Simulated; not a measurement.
# Energy ranking of LaGdO2 structures

Computed with an electronic-structure code, DFT PBE, scalar-relativistic, plane waves, PAW. Settings: cutoff 420 eV, Γ-centred meshes spaced at most about 0.3 Å⁻¹, and about 0.25 Å⁻¹ or finer for metals (2π included), Gaussian smearing. Spin is collinear.

Energies over the elements count from the elements' standard structures at the same level (O₂ as a molecule), with no fitted energy shifts.

All energies are static (0 K, no zero-point motion). Larger cells and other orderings weren't all tried, so the list isn't exhaustive. Another magnetic order may lie lower.

Invented guesses were relaxed alike, and ends that match in structure, energy and magnetic state were merged. ΔE counts from the first row. Coordination counts O atoms around Gd and La (those within 1.25 times the shortest such distance or 1.15 times the sum of covalent radii). The ends were matched against large subsets of the Crystallography Open Database and the Materials Project, so a missing match doesn't prove that a structure is unreported.

| # | reached from | type and space group | atoms | Å³/atom | coordination | ΔE (meV/atom) | gap on mesh (eV) | moments | in databases |
| --- | --- | --- | --- | --- | --- | --- | --- | --- | --- |
| 1 | MnGeTe2 type (P4/mmm) | P4/mmm (No. 123) | 4 | 16.1 | La 6, Gd 6 | 0 | 0.00 | parallel, 6.7 μB | no match |
| 2 | random cell | I4/mmm (No. 139) | 4 | 23.9 | La 4, Gd 4 | 321 | 0.00 | parallel, 6.8 μB | no match |
| 3 | KAgO2 type (Pmmm) | Pmmm (No. 47) | 4 | 16.4 | La 4, Gd 8 | 409 | 0.00 | parallel, 6.9 μB | no match |
| 4 | GaNi2Pt type (P4/mmm) | P4/mmm (No. 123) | 4 | 14.9 | La 8, Gd 8 | 572 | 0.00 | parallel, 6.9 μB | no match |
| 5 | random cell | P6/mmm (No. 191) | 4 | 34.7 | La 2, Gd 2 | 909 | 0.00 | parallel, 6.7 μB | no match |

The lowest: Space group P4/mmm (No. 123), tetragonal, a = 3.568 Å, c = 5.045 Å. Around La lie 6 O at 2.52 Å, 8 Gd at 3.57 Å and 4 La at 3.57 Å; Gd is surrounded by 6 O at 2.52 Å, 8 La at 3.57 Å and 4 Gd at 3.57 Å; around O on its first site lie 2 Gd at 2.52 Å and 4 La at 2.52 Å; around O on its second site lie 2 La at 2.52 Å and 4 Gd at 2.52 Å. Its energy over the elements is −2.77 eV/atom. Whether it is stable depends on the other phases of the system, which aren't compared here. An observed structure of this formula, if there is one, may be missing.

```cif
data_structure
_symmetry_space_group_name_H-M 'P4/mmm'
_symmetry_Int_Tables_number 123
_cell_length_a 3.5680
_cell_length_b 3.5680
_cell_length_c 5.0454
_cell_angle_alpha 90.000
_cell_angle_beta 90.000
_cell_angle_gamma 90.000
_cell_volume 64.23
loop_
_atom_site_label
_atom_site_type_symbol
_atom_site_symmetry_multiplicity
_atom_site_Wyckoff_symbol
_atom_site_fract_x
_atom_site_fract_y
_atom_site_fract_z
_atom_site_occupancy
La1 La 1 d 0.50000 0.50000 0.50000 1
Gd1 Gd 1 a 0.00000 0.00000 0.00000 1
O1 O 1 b 0.00000 0.00000 0.50000 1
O2 O 1 c 0.50000 0.50000 0.00000 1
```

The second: Space group I4/mmm (No. 139), tetragonal, a = 4.786 Å, c = 8.340 Å. La has 4 O at 2.39 Å, 4 Gd at 3.38 Å and 2 Gd at 4.17 Å; Gd has 4 O at 2.39 Å, 4 La at 3.38 Å and 2 La at 4.17 Å; O has 2 Gd at 2.39 Å and 2 La at 2.39 Å. Counting O atoms around Gd and La, the first has La 6, Gd 6 and the second has La 4, Gd 4. Cells relaxed within their symmetry can be saddle points. Some types were kept out of the candidates beforehand, so the set may lack a known form.
